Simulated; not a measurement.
Input, command and steps of a relaxation.

```yaml
crystal:
  lattice:
    - [1.5822242182, -2.2394927177, 0.0]
    - [1.5822242182, 2.2394927177, 0.0]
    - [0.0, 0.0, 8.9511958755]
  atoms:
    - { symbol: Re, position: [0.0, 0.0, 0.0] }
    - { symbol: W, position: [0.5, 0.5, 0.7521725313] }
    - { symbol: W, position: [0.0, 0.0, 0.5] }
    - { symbol: W, position: [0.5, 0.5, 0.2478274687] }
basis:
  ecutwfc: 420
kpoints:
  mp_grid: { grid: [16, 16, 6] }
hamiltonian:
  xc: pbe
  dispersion: d3bj
scf:
  occupations: { method: gaussian, width: 0.1 }
output:
  forces: true
  stress: true
  eigenvalues: true
relax:
  adjacent_minimum: "off"
  f_tol: 0.005
  max_steps: 50
  cell: { stress_tol: 0.05 }
```

```bash
dft run input.yaml --threads 1 --pin off --max-ram 2560MiB --backend cpu --events-out ev --progress --plain --runs-dir out
```

Method: DFT PBE+D3(BJ), scalar-relativistic, plane waves, PAW.

Of 7 frames 7 are shown, positions in Å and forces in eV/Å; the SCF threshold varies from step to step. Steps run on the plane waves of an earlier cell, with a Pulay correction in the pressure. The basis is chosen afresh for the last frame, the zero of the energies, and at times for earlier ones too; energy and pressure step there, also at an unchanged geometry. The mark taken_back stands on steps that the optimiser undid.

```xyz
4
Lattice="1.5822 -2.2395 0.0000 1.5822 2.2395 0.0000 0.0000 0.0000 8.9512" Properties=species:S:1:pos:R:3:forces:R:3 pbc="T T T" step=1 free_energy_over_end_meV_per_atom=7.78 pressure_GPa=-7.02
Re    0.0000    0.0000    0.0000    0.0000    0.0000    0.0000
W     1.5822    0.0000    6.7328    0.0000    0.0000    0.0012
W     0.0000    0.0000    4.4756    0.0000    0.0000    0.0000
W     1.5822    0.0000    2.2184    0.0000    0.0000   -0.0012
4
Lattice="1.5338 -2.1711 0.0000 1.5338 2.1711 0.0000 0.0000 0.0000 8.6780" Properties=species:S:1:pos:R:3:forces:R:3 pbc="T T T" step=2 free_energy_over_end_meV_per_atom=84.06 pressure_GPa=27.22 taken_back
Re    0.0000    0.0000    0.0000    0.0000    0.0000    0.0000
W     1.5338    0.0000    6.5201    0.0000    0.0000    0.0940
W     0.0000    0.0000    4.3390    0.0000    0.0000    0.0000
W     1.5338    0.0000    2.1578    0.0000    0.0000   -0.0940
4
Lattice="1.5713 -2.2251 0.0000 1.5713 2.2251 0.0000 0.0000 0.0000 8.8937" Properties=species:S:1:pos:R:3:forces:R:3 pbc="T T T" step=3 free_energy_over_end_meV_per_atom=-0.10 pressure_GPa=-0.80
Re    0.0000    0.0000    0.0000    0.0000    0.0000    0.0000
W     1.5713    0.0000    6.6888    0.0000    0.0000    0.0017
W     0.0000    0.0000    4.4469    0.0000    0.0000    0.0000
W     1.5713    0.0000    2.2050    0.0000    0.0000   -0.0017
4
Lattice="1.5708 -2.2226 0.0000 1.5708 2.2226 0.0000 0.0000 0.0000 8.8842" Properties=species:S:1:pos:R:3:forces:R:3 pbc="T T T" step=4 free_energy_over_end_meV_per_atom=-0.22 pressure_GPa=0.03
Re    0.0000    0.0000    0.0000    0.0000    0.0000    0.0000
W     1.5708    0.0000    6.6816    0.0000    0.0000    0.0020
W     0.0000    0.0000    4.4421    0.0000    0.0000    0.0000
W     1.5708    0.0000    2.2026    0.0000    0.0000   -0.0020
4
Lattice="1.5700 -2.2232 0.0000 1.5700 2.2232 0.0000 0.0000 0.0000 8.8868" Properties=species:S:1:pos:R:3:forces:R:3 pbc="T T T" step=5 free_energy_over_end_meV_per_atom=-0.22 pressure_GPa=0.02
Re    0.0000    0.0000    0.0000    0.0000    0.0000    0.0000
W     1.5700    0.0000    6.6836    0.0000    0.0000   -0.0008
W     0.0000    0.0000    4.4434    0.0000    0.0000    0.0000
W     1.5700    0.0000    2.2032    0.0000    0.0000    0.0008
4
Lattice="1.5704 -2.2229 0.0000 1.5704 2.2229 0.0000 0.0000 0.0000 8.8862" Properties=species:S:1:pos:R:3:forces:R:3 pbc="T T T" step=6 free_energy_over_end_meV_per_atom=-0.22 pressure_GPa=0.00
Re    0.0000    0.0000    0.0000    0.0000    0.0000    0.0000
W     1.5704    0.0000    6.6833    0.0000    0.0000   -0.0018
W     0.0000    0.0000    4.4431    0.0000    0.0000    0.0000
W     1.5704    0.0000    2.2030    0.0000    0.0000    0.0018
4
Lattice="1.5704 -2.2229 0.0000 1.5704 2.2229 0.0000 0.0000 0.0000 8.8862" Properties=species:S:1:pos:R:3:forces:R:3 pbc="T T T" step=7 free_energy_over_end_meV_per_atom=0.00 pressure_GPa=0.00
Re    0.0000    0.0000    0.0000    0.0000    0.0000    0.0000
W     1.5704    0.0000    6.6833    0.0000    0.0000   -0.0018
W     0.0000    0.0000    4.4431    0.0000    0.0000    0.0000
W     1.5704    0.0000    2.2030    0.0000    0.0000    0.0018
```

Spin–orbit coupling is left out, which can shift energies with elements as heavy as these.

The PBE+D3(BJ) cell relaxation behind this (4 atoms in its input) needed 3.8 min of wall time on one thread (processor not recorded). The program was a development build.
